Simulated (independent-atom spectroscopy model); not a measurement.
## Dy₄Ge₆Ir₇: ion backscattering

Material: Dy₄Ge₆Ir₇, density 13.853 g/cm³ (from a DFT-relaxed cell). Simulated ion backscattering from a thin film (Rutherford cross sections with L'Ecuyer screening, mean atomic weights, no energy loss or resonances); ideal resolution, and atoms about as light as the ion give no peak.

Input settings:

```yaml
task: "rbs"
elements: ["Dy", "Ge", "Ir"]
counts: [4, 6, 7]
density: 13.853   # g/cm^3
ion: "He"
ion_energy: 1.0   # MeV
scattering_angle: 165   # deg
```

Conditions: 1 MeV ⁴He ions, scattering angle 165°.

| energy (keV) | assignment | relative intensity | kinematic factor | cross section (b/sr) |
| --- | --- | --- | --- | --- |
| 805 | Ge | 15.1 | 0.8050 | 5.40 |
| 908 | Dy | 42.2 | 0.9077 | 22.7 |
| 921 | Ir | 100.0 | 0.9214 | 30.7 |

Q: How do the shares of the listed intensity compare with the atomic fractions?

A: Ir: 63.6 % of the intensity, 41.2 % of the atoms; Dy: 26.8 % of the intensity, 23.5 % of the atoms; Ge: 9.6 % of the intensity, 35.3 % of the atoms. The Rutherford cross section grows roughly as Z².
